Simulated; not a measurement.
**AcTl3 in the BiF3-type structure**

Method: PBEsol, scalar-relativistic; no spin polarisation; PAW, 600 eV, Γ-centred 8×8×8 mesh, 0.05 eV Gaussian smearing. The datasets are the program's generated set soft_2.

```
Ac Tl
1.0
     0.00000    3.92223    3.92223
     3.92223    0.00000    3.92223
     3.92223    3.92223    0.00000
Ac Tl
1 3
Direct
  0.00000 0.00000 0.00000
  0.50000 0.50000 0.50000
  0.25000 0.25000 0.25000
  0.75000 0.75000 0.75000
```

The cell came from substitution into a structure type; no database entry of this phase was matched, which doesn't show that none exists.

**Question.** Which orbitals carry the states at the Fermi level, and how many states are there?

**Answer.** Within 0.1 eV of it: Tl 6p 45 %, Ac 6d 29 %, Tl 6s 14 % (shares among the projected shells; no valence p shell of Ac is among them). The density of states at the Fermi level is about 2.3 states/eV per cell, averaged over 0.3 eV.

Density of states (tetrahedra, averaged over 0.5 eV; states/eV per cell of 4 atoms; energy in eV from the Fermi level; projections on Löwdin-orthogonalised atomic orbitals, summed over sites):

| E | total | Ac 5f | Tl 6p | Ac 6d | Tl 6s | Ac 7s |
| --- | --- | --- | --- | --- | --- | --- |
| -7.60 | 1.1 | 0.0 | 0.3 | 0.1 | 0.6 | 0.1 |
| -7.10 | 1.4 | 0.0 | 0.3 | 0.1 | 0.8 | 0.0 |
| -6.60 | 2.1 | 0.0 | 0.4 | 0.3 | 1.2 | 0.0 |
| -6.10 | 2.2 | 0.1 | 0.3 | 0.4 | 1.3 | 0.0 |
| -5.60 | 1.4 | 0.1 | 0.2 | 0.2 | 0.9 | 0.0 |
| -5.10 | 1.0 | 0.1 | 0.2 | 0.1 | 0.7 | 0.0 |
| -4.60 | 0.7 | 0.1 | 0.1 | 0.1 | 0.5 | 0.0 |
| -4.10 | 0.3 | 0.0 | 0.0 | 0.0 | 0.2 | 0.0 |
| -3.60 | 0.1 | 0.0 | 0.0 | 0.0 | 0.1 | 0.0 |
| -3.10 | 0.2 | 0.0 | 0.1 | 0.0 | 0.0 | 0.0 |
| -2.60 | 0.9 | 0.0 | 0.6 | 0.1 | 0.0 | 0.1 |
| -2.10 | 2.4 | 0.1 | 1.5 | 0.5 | 0.1 | 0.1 |
| -1.60 | 3.3 | 0.1 | 1.9 | 0.9 | 0.2 | 0.0 |
| -1.10 | 1.8 | 0.1 | 1.0 | 0.4 | 0.2 | 0.1 |
| -0.60 | 1.9 | 0.1 | 0.9 | 0.5 | 0.2 | 0.0 |
| -0.10 | 2.3 | 0.1 | 1.0 | 0.6 | 0.3 | 0.1 |
| 0.40 | 2.5 | 0.1 | 1.0 | 0.9 | 0.3 | 0.1 |
| 0.90 | 3.7 | 0.2 | 1.5 | 1.4 | 0.3 | 0.1 |
| 1.40 | 3.0 | 0.2 | 1.0 | 1.5 | 0.2 | 0.1 |
| 1.90 | 4.8 | 0.4 | 1.5 | 2.4 | 0.2 | 0.1 |
| 2.40 | 3.4 | 0.6 | 1.1 | 1.3 | 0.2 | 0.1 |
| 2.90 | 3.2 | 0.7 | 1.1 | 1.1 | 0.1 | 0.0 |
| 3.40 | 3.4 | 1.6 | 1.0 | 0.5 | 0.1 | 0.0 |
| 3.90 | 6.5 | 4.5 | 0.9 | 0.6 | 0.1 | 0.2 |
| 4.40 | 12.6 | 10.3 | 0.8 | 0.7 | 0.3 | 0.1 |
| 4.90 | 4.3 | 2.6 | 0.2 | 0.7 | 0.7 | 0.0 |
| 5.40 | 6.0 | 2.8 | 1.7 | 0.8 | 0.4 | 0.0 |
| 5.90 | 3.6 | 1.0 | 1.8 | 0.4 | 0.1 | 0.2 |

For elements this heavy, spin–orbit coupling would shift levels and gaps; it isn't included here.

Cost: the PBEsol single point behind this (4 atoms in its input) took 17 s (wall time) on 4 threads (processor not recorded). The program was a development build.
